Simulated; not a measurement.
A relaxed database cell of Be$_{3}$N$_{2}$: P6₃/mmc (No. 194), hP10; a = b = 2.837 Å, c = 9.710 Å, α = β = 90.00°, γ = 120.00°; Be 4f (0.333, 0.667, 0.078); Be 2b (0.000, 0.000, 0.250); N 2a (0.000, 0.000, 0.000); N 2c (0.333, 0.667, 0.250). Calculation: PBEsol (plane waves to 420 eV, PAW, scalar-relativistic). Element references, the lowest calculated here: Be (P6₃/mmc), N (Pa-3); gases are represented by their molecular solids.

Estimate the formation energy of this P6₃/mmc form of Be3N2 from the elements that PBEsol returns for this input.

-1.12 eV/atom.

A lower structure of this composition may exist.

Static energies, no anion corrections, no zero-point energy. Values are rounded to 0.01 eV/atom. Not shown to be the ambient phase of their composition (a lower form may be missing, and a cell relaxed within its start's symmetry can be a saddle point): Be3N2 (P6₃/mmc). The compounds carry no spin polarisation.
